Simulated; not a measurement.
Level of theory: DFT PBE, scalar-relativistic, plane waves, PAW. Settings: cutoff 420 eV, Γ-centred meshes spaced at most about 0.3 Å⁻¹, and about 0.25 Å⁻¹ or finer for metals (2π included), Gaussian smearing. Spin is collinear.

These are static total energies at zero pressure.

Question: Order these relaxed structures of EuS3 by energy, lowest first, with the energy over the lowest of them.
A.
(parallel moments up to 6.5 μB)
```xyz
4
Lattice="4.2711 0.0000 0.0000 0.0000 4.2711 0.0000 0.0000 0.0000 4.2711" Properties=species:S:1:pos:R:3 pbc="T T T"
Eu    0.0000    0.0000    0.0000
S     0.0000    2.1356    2.1356
S     2.1356    0.0000    2.1356
S     2.1356    2.1356    0.0000
```

B.
(parallel moments up to 6.7 μB)
```xyz
4
Lattice="-2.6044 2.7613 3.8752 2.6044 -2.7613 3.8752 2.6044 2.7613 -3.8752" Properties=species:S:1:pos:R:3 pbc="T T T"
Eu    0.0000    0.0000    3.8752
S     0.0000    0.0000    1.0287
S     0.0000    0.0000    6.7216
S     2.6044    0.0000    0.0000
```

C.
(parallel moments up to 6.4 μB, with smaller opposite ones on S)
```xyz
8
Lattice="5.6942 0.0000 0.0000 -2.8471 4.9314 0.0000 0.0000 0.0000 5.6819" Properties=species:S:1:pos:R:3 pbc="T T T"
Eu    0.0000    3.2876    4.2614
Eu    2.8471    1.6438    1.4205
S     0.0000    1.7379    1.4205
S     1.3421    4.0624    1.4205
S    -1.3421    4.0624    1.4205
S     2.8471    3.1935    4.2614
S     1.5050    0.8689    4.2614
S     4.1892    0.8689    4.2614
```

D.
(parallel moments up to 6.5 μB)
```xyz
4
Lattice="0.0000 3.4389 3.4389 3.4389 0.0000 3.4389 3.4389 3.4389 0.0000" Properties=species:S:1:pos:R:3 pbc="T T T"
Eu    0.0000    0.0000    0.0000
S     5.1584    5.1584    5.1584
S     3.4389    3.4389    3.4389
S     1.7195    1.7195    1.7195
```

E.
(parallel moments up to 6.7 μB)
```xyz
4
Lattice="4.7883 0.0000 0.0000 -2.3941 4.1468 0.0000 0.0000 0.0000 5.2754" Properties=species:S:1:pos:R:3 pbc="T T T"
Eu    0.0000    0.0000    2.6377
S     0.0000    2.7645    0.0000
S     2.3941    1.3823    0.0000
S     0.0000    0.0000    0.0000
```

Answer: C (0 meV/atom), A (109 meV/atom), D (288 meV/atom), B (312 meV/atom), E (601 meV/atom). Forms: C P6_3/mmc; A Pm-3m; D BiF3 (D0_3) type, Fm-3m; B Immm; E P6/mmm. Counting S atoms around Eu (those within 1.25 times the shortest such distance or 1.15 times the sum of covalent radii; a plus sign parts nearer from farther groups): C has Eu 6+6; A has Eu 12; D has Eu 8+6; B has Eu 4; E has Eu 2. B holds S–S pairs (shortest 2.06 Å) (bonds between like non-metal atoms; other contacts aren't counted). All come from invented guesses.

For metals, differences of a few meV/atom aren't resolved. No dispersion correction is applied, so the spacing and binding between layers, chains or molecules are poorly described (Immm), and this can change margins and order among such cells. In such compounds of Eu a zero gap at this level may well be an artefact, since no Hubbard U is applied. Another magnetic order may lie lower. Cells relaxed within their symmetry can be saddle points. Some types were kept out of the candidates beforehand, so the set may lack a known form.
